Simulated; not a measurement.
Q: GeIr in space group Pnma (No. 62; Ge on 4c, Ir on 4c) is relaxed with plane-wave PAW r²SCAN. What lattice parameters of the conventional cell result?

A: a = 5.571 Å, b = 3.569 Å, c = 6.288 Å.

Q: Give the free coordinates with the occupied sites.

A: In one choice of origin and axes:

```
atom  site  symmetry       x       y       z
----  ----  --------  ------  ------  ------
Ge      4c       .m.  0.1936  0.2500  0.4220
Ir      4c       .m.  0.0013  0.2500  0.7905
```

Q: Is it a metal or does it have a gap at this level?

A: No gap at this level.

The workflow started from a Materials Project entry (that database holds measured and hypothetical structures alike); the Crystallography Open Database files this formula in space group No. 62, but the cells were not matched. Its standing as an ambient phase is unchecked. The cell keeps a stress of up to 0.2 GPa. The cell was relaxed with r²SCAN under the symmetry of its start; its stability against distortions is not shown here. No spin polarisation was allowed. Scalar-relativistic: spin–orbit coupling is off unless named, which matters more the heavier the elements.

Potentials: the later of the program's two PAW sets.
